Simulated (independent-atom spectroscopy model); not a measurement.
## TbCo₂: calculated X-ray and electron spectroscopy data

Density 9.817 g/cm³ (from a cell in the Crystallography Open Database); formula mass 277 g/mol; mass fractions Tb 57.4 %, Co 42.6 %.

**Electron mean free paths.** Calculated: TPP-2M for λ, Dirac partial waves of free atoms for elastic scattering, and the effective attenuation length L = λ(1 − 0.738 ω), ω being the single-scattering albedo. The TPP-2M gap parameter is set to 0, which shortens the paths if the solid is an insulator. Both formulas are extrapolated above 2 keV.

TPP-2M valence count per formula unit: 27; free-electron plasmon energy 28.2 eV.

```
energy (eV)  inelastic λ (nm)  elastic (nm)  transport (nm)  albedo  attenuation length (nm)
        100             0.436         0.242           0.836   0.343                    0.326
        253             0.619         0.358            1.13   0.353                    0.458
        349             0.746         0.419            1.38   0.350                    0.553
        700              1.19         0.596            2.48   0.324                    0.902
       1000              1.54         0.718            3.64   0.297                     1.20
       1200              1.76         0.792            4.53   0.280                     1.40
       5000              5.46          1.80            30.4   0.152                     4.85
       8000              8.06          2.44            61.4   0.116                     7.37
```

**X-ray fluorescence.** Simulated primary fluorescence of a thick homogeneous sample (Sherman equation, xraylib cascade cross sections); no secondary enhancement or detector response. Only a fixed set of main lines is modelled (Kα, Kβ; from Sc Lℓ, Lη, Lα, Lβ1-4,6,15, Lγ1-3; from Gd Mα and Mβ, which are rough), and Siegbahn partners within 80 eV are merged at their weighted mean. Lines under 1 keV or 0.3 % are left out.

Conditions: 20.216 keV photons, incidence 90°, take-off 30° from the surface.

```
energy (keV)  assignment  relative intensity  depth (μm)
       5.546       Tb Lℓ                 1.0         2.1
       6.269    Tb Lα1,2                32.4         2.9
       6.284       Tb Lη                0.55         2.9
       6.925    Co Kα1,2               100.0         3.6
       6.940      Tb Lβ4                 6.1         3.6
       6.977      Tb Lβ1                26.0         3.6
       7.097      Tb Lβ3                 9.1         3.8
       7.116      Tb Lβ6                0.42         3.8
       7.367   Tb Lβ2,15                 7.9         4.1
       7.649    Co Kβ1,3                 8.0         2.1
       8.105      Tb Lγ1                 1.9         1.6
       8.413    Tb Lγ2,3                 1.4         1.4
```

The depth is the 1/e sampling depth of each line in this geometry.

**Photoelectron survey.** Simulated without chemical shifts from Dirac-Slater cross sections, dipole angular factors and TPP-2M paths; analyser transmission is flat. The TPP-2M gap parameter is set to 0, which shortens the paths if the solid is an insulator. At this photon energy non-dipole terms are ignored and TPP-2M is extrapolated. Listed are full shells bound by more than 14 eV, with kinetic energy above 150 eV and area above 1 % of the strongest (a doublet is listed only if both partners pass the cuts on binding and kinetic energy, and then whole if its stronger partner passes 1 %); Auger lines and the 2s levels of N, O and F are left out, and shallow levels are bands in real solids.

Conditions: photon energy 5414.7 eV, 54.7° between source and analyser.

Peaks as binding energy (eV) (assignment, relative intensity): 22.6 (Tb 5p3/2, 3.7), 28.7 (Tb 5p1/2, 2.2), 45.6 (Tb 5s, 2.5), 58.9 (Co 3p3/2, 5.8), 59.9 (Co 3p1/2, 3.1), 101.0 (Co 3s, 9.5), 150.5 (Tb 4d, 31.0), 284.1 (Tb 4p3/2, 27.3), 322.4 (Tb 4p1/2, 15.2), 396.0 (Tb 4s, 13.8), 778.1 (Co 2p3/2, 41.2), 793.2 (Co 2p1/2, 22.0), 925.1 (Co 2s, 57.3), 1241.1 (Tb 3d5/2, 83.7), 1276.9 (Tb 3d3/2, 60.7), 1611.0 (Tb 3p3/2, 100.0), 1768.0 (Tb 3p1/2, 52.6), 1968.0 (Tb 3s, 40.2).
